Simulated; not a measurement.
SrBi3: distorted cells

Level of theory: DFT PBE, scalar-relativistic, plane waves, PAW.

Settings: cutoff 420 eV, Γ-centred mesh 9×9×9 on the computed 4-atom cell, Gaussian smearing of 0.10 eV; no spin polarisation.

Reference cell:

```yaml
crystal:
  lattice:
    - [5.05222, 0.00000, 0.00000]
    - [0.00000, 5.05222, 0.00000]
    - [0.00000, 0.00000, 5.05222]
  atoms:
    - { symbol: Sr, position: [0.00000, 0.00000, 0.00000] }
    - { symbol: Bi, position: [0.50000, 0.50000, 0.00000] }
    - { symbol: Bi, position: [0.50000, 0.00000, 0.50000] }
    - { symbol: Bi, position: [0.00000, 0.50000, 0.50000] }
```

Each variant moves atoms of this cell by the vectors given, if any (Å), and then applies a symmetric strain (tensor components, Cartesian axes). The reference cell isn't relaxed at this level. Energies are per atom at zero smearing, counted from the lowest variant. Pressure is positive in compression.

1. strain (xx yy zz yz xz xy, %) -1.66 -1.66 -1.66 -4.00 -4.00 4.00
2. strain (xx yy zz yz xz xy, %) -0.11 -0.11 -0.11 2.00 -2.00 2.00
3. strain (xx yy zz yz xz xy, %) 1.80 1.80 1.80 1.00 1.00 -1.00

```
variant  ΔE (meV/atom) P (GPa) space group
      1           64.3     4.31         R-3m
      2            3.7     1.08         R-3m
      3            0.0    -1.38         R-3m
```

Spin–orbit coupling is left out, which can shift energies with elements as heavy as these.

Timing: 3 timed runs behind this (PBE single point; inputs of 4 atoms) took 23 to 25 s of wall time each, on one thread (processor not recorded). The program was a development build.
